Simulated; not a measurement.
CF4 in space group C2/c (No. 15; F on 8f, C on 4e, F on 8f) at seven volumes, plane-wave PAW LDA, shape and atoms relaxed at each. One row is withheld.

| V (Å³/atom) | P (GPa) | gap on the k-mesh (eV) |
|---|---|---|
| 10.305 | 1.51 | 9.80 |
| 10.645 | ? | ? |
| 10.984 | 0.37 | 9.59 |
| 11.324 | -0.01 | 9.50 |
| 11.664 | -0.33 | 9.42 |
| 12.003 | -0.50 | 9.35 |
| 12.343 | -0.66 | 9.28 |

Fit the shown pressures and predict the withheld one.

P = (3/2)B₀(x^(7/2) − x^(5/2))[1 + (3/4)(B′ − 4)(x − 1)] with x = (V₀/V)^(2/3). Least squares on the six rows gives V₀ = 11.305 Å³/atom, B₀ = 11.1 GPa, B′ = 8.56. At V = 10.645, x = 1.0409 and P = 0.86 GPa. The run itself gave 0.86 GPa.

Do the same for the gap.

A parabola in y = ln(V/V₀) gives E_g = 9.51 + (-2.9)y + (3)y² eV; at y = -0.0602 that is 9.69 eV. The run gave 9.69 eV.

The workflow started from an entry of the Crystallography Open Database (COD). The cell was relaxed with LDA under the symmetry of its start; phonons on a q-mesh show no instability. The substance is a gas or liquid at ambient conditions. A crystal of weakly bound molecules computed without a dispersion correction: the cell and the soft elastic constants depend strongly on that.

Potentials: the later of the program's two PAW sets.
